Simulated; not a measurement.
Each is relaxed and computed with r²SCAN in a plane-wave PAW code. Which is the only metal?
A. Hf2C, P4/nmm (Hf on 2a, Hf on 2c, C on 2c)
B. B2CO, P-4m2 (B on 2g, C on 1a, O on 1c)
C. HfC, zinc blende
D. BaHfO3, cubic perovskite

A, Hf2C, P4/nmm (Hf on 2a, Hf on 2c, C on 2c). Hf2C: metal; HfC: gap 0.57 eV (direct); B2CO: gap 2.19 eV (indirect); BaHfO3: gap 4.20 eV (indirect). Constructed cells (a structure type filled with these elements, in neither database checked): Hf2C, P4/nmm (Hf on 2a, Hf on 2c, C on 2c). Typed or built starts, not in the databases checked: HfC, zinc blende; B2CO, P-4m2 (B on 2g, C on 1a, O on 1c). Not the usual ambient phase: HfC, zinc blende. All cells were relaxed under the symmetry of their starts (and spin orders); stability against distortions was not tested throughout. Rows with no word on spin ran without spin polarisation. Scalar-relativistic: spin–orbit coupling is off unless named, which matters more the heavier the elements.

Potentials: the earlier of the program's two PAW sets. The files were generated under PBE; for other functionals the program regenerates the frozen cores, and for LDA and PBEsol the local potential too.
